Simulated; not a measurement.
hypothetical CeO2 (CdI2 type)

```xyz
3
Lattice="3.5673 0.0000 0.0000 -1.7837 3.0894 0.0000 0.0000 0.0000 4.3343" Properties=species:S:1:pos:R:3 pbc="T T T"
Ce     0.0000     0.0000     0.0000
O      0.0000     2.0596     0.8934
O      1.7837     1.0298     3.4408
```

The slice is a (1 -1 0 0) plane (indices of the conventional cell) through the point (0.333, 0.667, 0.206) (fractional), spanned by u = [110] and v = [001] in vectors of this cell: u (3.57 Å) and v (4.33 Å, at 90° to u). It covers one period; positions are fractions (u, v).

Level of theory: PBEsol-D3(BJ) (plane waves to 420 eV, PAW, scalar-relativistic). k mesh 11×11×8. Inside the PAW spheres the values are not all-electron values, and peaks at nuclei hang on which shells count as valence. CeO2 is run without spin polarisation. CeO2 was placed on the CdI2 prototype; in this space group it isn't among the measured cells at hand, so it is a hypothetical phase, unless it forms under other conditions; the measured ambient cells at hand have space group No. 225. CeO2 was relaxed with its symmetry unable to fall. The filling of the f shell was not checked against other fillings, so treat energies with care.

Three fields on this plane, each scaled to ten steps between its own extremes (0 low, 9 high; the total valence density on a logarithmic scale, the potential cut 8 eV below its top; x marks points blanked near nuclei; v = 0 in the bottom row):

Map A
```
|xxxxx21000000012xxxx|
|xxxxx10000000001xxxx|
|xxxxx10000000001xxxx|
|xxxx2000000000002xxx|
|54442000000000002444|
|66542000000000002456|
|66543100000000013456|
|66553200000000023556|
|66654320000000234566|
|77665432100012345667|
|77776654332334566777|
|88777766555556677778|
|88888777666667778888|
|99888888777778888889|
|99999888888888889999|
|99999998888888999999|
|99999998888888999999|
|99999998888888999999|
|88889988877788899888|
|xxxx8887776777888xxx|
|xxxxx77765556777xxxx|
|xxxxx66554445566xxxx|
|xxxxx45432223454xxxx|
|xxxxxx320000023xxxxx|
```

Map B
```
|xxxxx97666766679xxxx|
|xxxxx87778887778xxxx|
|xxxxx87788988778xxxx|
|xxxx8778899988778xxx|
|88877778999998777788|
|66666678999998766666|
|55555678999998765555|
|33344567899987654433|
|22234567888887654322|
|11223456788876543221|
|00123456677766543210|
|00012345666665432100|
|00011234555554321100|
|00001123344433211000|
|00001112233322111000|
|22111111111111111112|
|33322111000001112233|
|55543211000001123455|
|87765421100011245677|
|xxxx6542110112456xxx|
|xxxxx65322122356xxxx|
|xxxxx76433233467xxxx|
|xxxxx86544444568xxxx|
|xxxxxx765555567xxxxx|
```

Map C
```
|xxxxx62123332126xxxx|
|xxxxx42235653224xxxx|
|xxxxx31246764213xxxx|
|xxxx4213578753124xxx|
|99742113567653112479|
|76421113456543111246|
|33100012344432100013|
|11000012233322100001|
|00000012233322100000|
|00000112233322110000|
|00000112333332110000|
|00000123344433210000|
|00000123344433210000|
|00000012334332100000|
|00000001122211000000|
|00000000001000000000|
|33210000000000000123|
|77653100000000013567|
|99986410000000146899|
|xxxx8631000001368xxx|
|xxxxx85100000158xxxx|
|xxxxx85100000158xxxx|
|xxxxx84100000148xxxx|
|xxxxxx311111113xxxxx|
```

Question: Assign the maps to these fields: electron localisation function (ELF); valence electron density; electrostatic potential energy of an electron, from the cell's mean.

Answer: A is the electrostatic potential energy of an electron, from the cell's mean; B is the valence electron density; C is the electron localisation function (ELF).
